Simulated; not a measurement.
CuI (zinc blende, space group No. 216) at seven volumes, r²SCAN in a plane-wave PAW code, scaled uniformly. One row is withheld.

```
V (Å³/atom)  P (GPa)  gap on the k-mesh (eV)
-----------  -------  ----------------------
24.852             ?                       ?
25.672          3.18                    1.86
26.491          1.44                    1.76
27.310          0.00                    1.67
28.130         -1.20                    1.58
28.949         -2.19                    1.51
29.768         -3.02                    1.43
```

Task: Fit the shown pressures and predict the withheld one.

Result: P = (3/2)B₀(x^(7/2) − x^(5/2))[1 + (3/4)(B′ − 4)(x − 1)] with x = (V₀/V)^(2/3). Least squares on the six rows gives V₀ = 27.310 Å³/atom, B₀ = 43.8 GPa, B′ = 5.19. At V = 24.852, x = 1.0649 and P = 5.28 GPa. The run itself gave 5.27 GPa.

Task: Do the same for the gap.

Result: A parabola in y = ln(V/V₀) gives E_g = 1.67 + (-2.9)y + (2)y² eV; at y = -0.0943 the fit, with its coefficients unrounded, gives 1.97 eV. The run gave 1.97 eV.

Space group F-43m (zinc blende). Symmetry was held in the r²SCAN relaxation. No spin polarisation was allowed. Scalar-relativistic: spin–orbit coupling is off unless named, which matters more the heavier the elements.

Potentials: the later of the program's two PAW sets.
